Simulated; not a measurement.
SnO in space group Pmmn (No. 59; Sn on 2a, O on 2b) at seven volumes, plane-wave PAW HSE06, shape and atoms relaxed at each. One row is withheld.

```
V (Å³/atom)  P (GPa)
-----------  -------
16.498          3.25
17.042          1.82
17.585          0.76
18.129          0.00
18.673         -0.51
19.217             ?
19.761         -1.00
```

Problem. Fit the shown pressures and predict the withheld one.

Solution. Third-order Birch–Murnaghan: P = (3/2)B₀(x^(7/2) − x^(5/2))[1 + (3/4)(B′ − 4)(x − 1)] with x = (V₀/V)^(2/3). Least squares on the six rows gives V₀ = 18.134 Å³/atom, B₀ = 20.61 GPa, B′ = 11.83. At V = 19.217, x = 0.9621 and P = -0.83 GPa. The run itself gave -0.83 GPa.

The cell lies within 0.08 Å of space group P4/nmm, so the lower symmetry may be a remainder of the relaxation. Symmetry was held in the HSE06 relaxation. Scalar-relativistic: spin–orbit coupling is off unless named, which matters more the heavier the elements.

Potentials: the later of the program's two PAW sets.
